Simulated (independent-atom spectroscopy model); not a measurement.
# Photoelectron survey of Rb₂AgBr₃

Material: Rb₂AgBr₃, density 4.069 g/cm³ (from a DFT-relaxed cell). Peak areas are calculated for a homogeneous solid (computed cross sections, dipole angular factors, TPP-2M paths, tabulated binding energies of the elements, no chemical shifts). The TPP-2M gap parameter is set to 0, which shortens the paths if the solid is an insulator. Listed are full shells bound by more than 14 eV, with kinetic energy above 150 eV and area above 1 % of the strongest (a doublet is listed only if both partners pass the cuts on binding and kinetic energy, and then whole if its stronger partner passes 1 %); Auger lines and the 2s levels of N, O and F are left out, and shallow levels are bands in real solids.

Input settings:

```yaml
task: "xps"
elements: ["Rb", "Ag", "Br"]
counts: [2, 1, 3]
density: 4.069   # g/cm^3
photon_energy: 1253.6   # eV
source_analyser_angle: 54.7   # deg
valence_electrons: 34
tpp_gap_parameter: 0.0   # eV
```

Conditions: photon energy 1253.6 eV, 54.7° between source and analyser.

Peaks as binding energy (eV) (assignment, relative intensity): 15.3 (Rb 4p3/2, 8.9), 16.3 (Rb 4p1/2, 4.6), 27.0 (Br 4s, 5.7), 30.5 (Rb 4s, 5.1), 58.3 (Ag 4p3/2, 13.9), 63.7 (Ag 4p1/2, 7.0), 69.0 (Br 3d5/2, 63.8), 70.0 (Br 3d3/2, 43.7), 97.0 (Ag 4s, 6.2), 112.0 (Rb 3d5/2, 60.8), 113.0 (Rb 3d3/2, 41.7), 182.0 (Br 3p3/2, 96.8), 189.0 (Br 3p1/2, 49.6), 239.1 (Rb 3p3/2, 74.4), 248.7 (Rb 3p1/2, 37.9), 257.0 (Br 3s, 40.2), 326.7 (Rb 3s, 29.3), 368.3 (Ag 3d5/2, 100.0), 374.0 (Ag 3d3/2, 68.4), 573.0 (Ag 3p3/2, 52.7), 603.8 (Ag 3p1/2, 24.9), 719.0 (Ag 3s, 15.8).

Question: How do the shares of the listed intensity compare with the atomic fractions?

Answer: Br: 35.2 % of the intensity, 50.0 % of the atoms; Ag: 33.9 % of the intensity, 16.7 % of the atoms; Rb: 30.9 % of the intensity, 33.3 % of the atoms. Subshell cross sections and mean free paths differ from peak to peak.
